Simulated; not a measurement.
Input:

NaF:
```xyz
2
Lattice="0.0000 2.3505 2.3505 2.3505 0.0000 2.3505 2.3505 2.3505 0.0000" Properties=species:S:1:pos:R:3 pbc="T T T"
Na     0.0000     0.0000     0.0000
F      2.3505     2.3505     2.3505
```

This is the PBE-relaxed structure.

Q: All from DFT-PBE with PAW potentials, unless another level is named. Estimate the Bader charges.

A: Na +0.88, F -0.88 e.

Q: Give the Born charges (a third of the trace).

A: Na +1.02, F -1.02 e.

Q: Predict the static dielectric constant ε0 (ions relaxed, cell fixed).

A: 5.64.

Q: Give the electronic dielectric constant ε∞ (DFPT).

A: 1.86.

Space group Fm-3m (rock salt). Symmetry was held in the PBE relaxation; phonons on a q-mesh show no instability.

Potentials: the later of the program's two PAW sets.
